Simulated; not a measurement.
A starting guess for La:

```
CELL_PARAMETERS angstrom
      3.77000     0.00000     0.00000
     -1.88500     3.26492     0.00000
      0.00000     0.00000    12.13000
ATOMIC_POSITIONS crystal
  La 0.00000 0.00000 0.00000
  La 0.00000 0.00000 0.50000
  La 0.33333 0.66667 0.25000
  La 0.66667 0.33333 0.75000
```

Problem. What pressure does the unnamed program at the PBE+D3(BJ) level (PAW) find here?

Solution. -1.9 GPa.

Problem. Cell and atoms are relaxed under the start's symmetry. What changes?

Solution. The volume shrinks by 7.7 % and the energy changes by -17 meV/atom; space group P6_3/mmc. Structure at the end of this first relaxation, on a coarse k-mesh:
```
CELL_PARAMETERS angstrom
      3.67976     0.00000     0.00000
     -1.83988     3.18676     0.00000
      0.00000     0.00000    11.75792
ATOMIC_POSITIONS crystal
  La 0.00000 0.00000 0.00000
  La 0.00000 0.00000 0.50000
  La 0.33333 0.66667 0.25000
  La 0.66667 0.33333 0.75000
```

The cell was relaxed with PBE+D3(BJ) under the symmetry of its start. The pairwise dispersion correction was not fitted to metals. Spin–orbit coupling is left out wherever it is not named.

Potentials: the earlier of the program's two PAW sets.
